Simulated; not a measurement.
A starting guess for NiTe:

```yaml
crystal:
  lattice:
    - [3.26920, 0.00000, 0.00000]
    - [0.00000, 3.26920, 0.00000]
    - [0.00000, 0.00000, 3.26920]
  atoms:
    - { symbol: Ni, position: [0.00000, 0.00000, 0.00000], spin: 2.0 }
    - { symbol: Te, position: [0.50000, 0.50000, 0.50000] }
```

**Question.** What pressure does the unnamed program at the PBE level (PAW) find here?

**Answer.** 4.1 GPa.

**Question.** Cell and atoms are relaxed under the start's symmetry. What changes?

**Answer.** The volume grows by 3.8 % and the energy changes by -8 meV/atom; space group Pm-3m. Structure at the end of this first relaxation, on a coarse k-mesh:
```yaml
crystal:
  lattice:
    - [3.31058, 0.00000, 0.00000]
    - [0.00000, 3.31058, 0.00000]
    - [0.00000, 0.00000, 3.31058]
  atoms:
    - { symbol: Ni, position: [0.00000, 0.00000, 0.00000] }
    - { symbol: Te, position: [0.50000, 0.50000, 0.50000] }
```

The start of the workflow was typed in or built on a structure type; neither database checked (COD, Materials Project) lists it. COD files the formula under space group No. 194, so this cell is another polymorph or a model. Its standing as an ambient phase is unchecked. Symmetry was held in the PBE relaxation; whether a distortion lowers the energy is not shown. The workflow began spin-polarised and lost its moments. Its formation energy is positive at this level, so the cell may be metastable or incomplete. Scalar-relativistic: spin–orbit coupling is off unless named, which matters more the heavier the elements.

Potentials: the later of the program's two PAW sets.
